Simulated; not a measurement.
Phonons of a relaxed structure of C by density-functional perturbation theory (low response-accuracy setting, no LO–TO term) at Γ and zone-boundary points with q components 0 or ½ of the primitive reciprocal vectors. All values below come from r2SCAN (plane waves to 500 eV, PAW, scalar-relativistic). Γ-centred k-mesh 22×22×20, Fermi–Dirac smearing 0.05 eV. The values are rounded to 5 cm⁻¹; in metals and narrow-gap cells they move by 10 % and more with mesh and smearing.

```xyz
2
Lattice="2.4998 0.0000 0.0000 -1.2499 2.1649 0.0000 0.0000 0.0000 2.2488" Properties=species:S:1:pos:R:3 pbc="T T T"
C      0.0000     1.4432     0.5622
C      1.2499     0.7216     1.6866
```

Space group P6₃/mmc (No. 194).

```csv
q,wavenumbers (cm⁻¹; i marks imaginary)
Γ,"1135i, 300i (×2), 0 (×3)"
"M (½, 0, 0)","860i, 790i, 310i, 385, 440, 650"
"A (0, 0, ½)","650i (×4), 280 (×2)"
"L (½, 0, ½)","355i (×2), 270i (×2), 680 (×2)"
```

It is dynamically unstable: imaginary modes at Γ (1135i cm⁻¹), M (½, 0, 0) (860i cm⁻¹), A (0, 0, ½) (650i cm⁻¹), L (½, 0, ½) (355i cm⁻¹).

Following the mode at Γ: The pattern moves C by 1.00 (largest amplitude of each element, relative to the largest of all) and lowers the symmetry to P-3m1 (No. 164) in a cell of 2 atoms. On relaxation it does not go back: it reaches P6/mmm (No. 191), 3.44 eV/atom below the parent; volume +61.7 %. This is graphite with its layers stacked AA, where the symmetry of the path holds them; the AB stacking of natural graphite is lower in energy. No dispersion correction was used, so the layer spacing comes out too wide.

```cif
data_C2
_chemical_formula_sum 'C2'
_space_group_name_H-M_alt 'P6/mmm'
_space_group_IT_number 191
_space_group_name_Hall '-P 6 2'
_cell_length_a 2.45553
_cell_length_b 2.45553
_cell_length_c 3.76812
_cell_angle_alpha 90.000
_cell_angle_beta 90.000
_cell_angle_gamma 120.000
loop_
_atom_site_label
_atom_site_type_symbol
_atom_site_symmetry_multiplicity
_atom_site_Wyckoff_symbol
_atom_site_fract_x
_atom_site_fract_y
_atom_site_fract_z
_atom_site_occupancy
C1 C 2 d 0.33333 0.66667 0.50000 1
```

Following the mode at M (½, 0, 0): The pattern moves C by 1.00 (largest amplitude of each element, relative to the largest of all) and lowers the symmetry to Pnma (No. 62) in a cell of 4 atoms. On relaxation it does not go back: it reaches Fd-3m (No. 227), diamond type, 3.33 eV/atom below the parent; volume -7.3 %.

C is modelled in the cubic space group Fd-3m, origin choice 1 (No. 227), the diamond structure, Pearson symbol cF8. Lattice parameters: a = b = c = 3.5603 Å, α = β = γ = 90.00°. C on 8a is coordinated by 4 C at 1.542 Å (tetrahedral). (Neighbours: up to the widest gap in distance over summed covalent radii, below 1.35, at either atom.)
(The calculation used a cell of 2 atoms; values per cell refer to that cell.)

All runs were done without spin polarisation.

The cell whose phonons are given is a generated cell of C: the first start was made by placing the elements on the sites of a structure type, and the end was not matched to a known phase here, so it may be hypothetical. A known form of C has the same space group but another cell.
